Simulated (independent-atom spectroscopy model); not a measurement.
Calculated: specular X-ray reflectivity by Parratt recursion with Névot-Croce roughness and Henke factors; no beam divergence or background; θ is the grazing angle of incidence, not 2θ. Photon energy 10000 eV (λ = 1.2398 Å).

Question: A film of Fe lies on InP (density 4.81 g/cm³, roughness 0.51 nm). What thickness, density and surface roughness give this curve?

```
θ (°)  log₁₀ R
 0.07    -0.02
 0.09    -0.02
 0.11    -0.03
 0.13    -0.04
 0.15    -0.04
 0.17    -0.05
 0.19    -0.06
 0.21    -0.07
 0.23    -0.08
 0.25    -0.10
 0.27    -0.13
 0.29    -0.18
 0.31    -0.32
 0.33    -0.68
 0.35    -0.78
 0.37    -1.15
 0.39    -1.31
 0.41    -1.24
 0.43    -1.49
 0.45    -1.88
 0.47    -1.73
 0.49    -1.67
 0.51    -1.92
 0.53    -2.33
 0.55    -2.19
 0.57    -2.04
 0.59    -2.16
 0.61    -2.55
 0.63    -2.73
 0.65    -2.46
 0.67    -2.39
 0.69    -2.59
 0.71    -3.03
 0.73    -3.03
 0.75    -2.75
 0.77    -2.72
 0.79    -2.96
 0.81    -3.41
 0.83    -3.33
 0.85    -3.04
 0.87    -3.02
 0.89    -3.26
 0.91    -3.73
 0.93    -3.66
 0.95    -3.34
 0.97    -3.29
 0.99    -3.52
 1.01    -4.01
 1.03    -4.00
 1.05    -3.64
```

Answer: The curve was made with thickness 33 nm, density 7.7 g/cm³ and roughness 0.61 nm. In a fit the fringe spacing fixes the thickness, the fringe contrast, and the critical angle where the film's is the higher one, the density, and the decay at high angle the roughness. Three successive clear minima on this grid, from 0.81° to 1.01°, give λ/(2Δsin θ) ≈ 36 nm without a refraction correction.
